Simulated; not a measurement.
# Mg3Pa in the AuCu3-type structure

Level of theory: DFT, PBE+U (U_eff = 3 eV on Pa 5f), scalar-relativistic, collinear spin; plane waves to 420 eV with PAW datasets, 6×6×6 k-mesh, Gaussian smearing of 0.05 eV. The datasets are the program's generated set soft_2.

```cif
data_structure
_symmetry_space_group_name_H-M 'Pm-3m'
_symmetry_Int_Tables_number 221
_cell_length_a 4.6933
_cell_length_b 4.6933
_cell_length_c 4.6933
_cell_angle_alpha 90.000
_cell_angle_beta 90.000
_cell_angle_gamma 90.000
_cell_volume 103.38
loop_
_atom_site_label
_atom_site_type_symbol
_atom_site_symmetry_multiplicity
_atom_site_Wyckoff_symbol
_atom_site_fract_x
_atom_site_fract_y
_atom_site_fract_z
_atom_site_occupancy
Pa1 Pa 1 a 0.00000 0.00000 0.00000 1
Mg1 Mg 3 c 0.00000 0.50000 0.50000 1
```

This is a trial structure made by placing the elements on a prototype's sites, so it needn't be the stable form.

Magnetic state: ferromagnetic, site spin moments Pa 1.24; Mg 0.07 μB.

**Question.** Which orbitals carry the states at the Fermi level, and how many states are there?

**Answer.** Within 0.1 eV of it: Pa 6d 84 % (shares among the projected shells, which hold 79 % of the states there; no valence p shell of Pa is among them). The density of states at the Fermi level is about 3.8 states/eV per cell, averaged over 0.3 eV.

Density of states (tetrahedra, averaged over 0.4 eV; states/eV per cell of 4 atoms; energy in eV from the Fermi level; projections on Löwdin-orthogonalised atomic orbitals, summed over sites):

```csv
E,total,Pa 5f up,Pa 5f down,Pa 6d up,Pa 6d down,Mg 3s
-6.05,0.0,0.0,0.0,0.0,0.0,0.0
-5.65,0.3,0.0,0.0,0.0,0.0,0.2
-5.25,0.5,0.0,0.0,0.0,0.0,0.3
-4.85,0.6,0.0,0.0,0.0,0.0,0.4
-4.45,0.9,0.0,0.0,0.1,0.0,0.5
-4.05,1.1,0.0,0.0,0.1,0.1,0.6
-3.65,1.3,0.0,0.0,0.2,0.2,0.7
-3.25,1.3,0.0,0.0,0.2,0.2,0.6
-2.85,1.5,0.0,0.0,0.3,0.2,0.6
-2.45,1.8,0.2,0.0,0.4,0.3,0.6
-2.05,4.1,2.2,0.0,0.5,0.4,0.9
-1.65,2.7,0.0,0.0,0.8,0.5,1.1
-1.25,2.5,0.0,0.0,0.8,0.8,0.5
-0.85,2.6,0.0,0.0,1.0,0.8,0.2
-0.45,3.5,0.1,0.0,1.7,0.9,0.2
-0.05,4.2,0.1,0.1,1.3,1.5,0.2
0.35,2.5,0.2,0.1,0.5,1.1,0.1
0.75,2.5,0.8,0.2,0.3,0.6,0.1
1.15,9.1,6.9,0.6,0.5,0.3,0.1
1.55,12.4,6.1,5.0,0.3,0.4,0.1
1.95,11.2,0.4,8.3,0.6,0.7,0.2
2.35,4.6,0.1,1.7,0.6,0.6,0.3
2.75,4.2,0.1,0.8,0.8,0.7,0.4
3.15,3.1,0.0,0.2,0.3,0.7,0.4
3.55,2.0,0.0,0.1,0.1,0.2,0.2
3.95,1.7,0.0,0.0,0.1,0.1,0.3
```

Open d and f shells can converge to several self-consistent states; this is the one that the run reached. No spin–orbit coupling, a notable omission for heavy elements. Site moments are of spin, integrated over atomic spheres. A U this large suits insulating oxides and halides; in metallic or weakly ionic compounds it tends to overlocalise the f shell and to swell the cell, often by several per cent. Moments, order and f weight that it makes in a metal aren't predictions. The moments were started parallel, and the real magnetic order may be another.

Run time: the run behind this (4 atoms in its input, 2 SCF iterations) took 52 s of wall time on 2 threads (processor not recorded). The program was a development build.
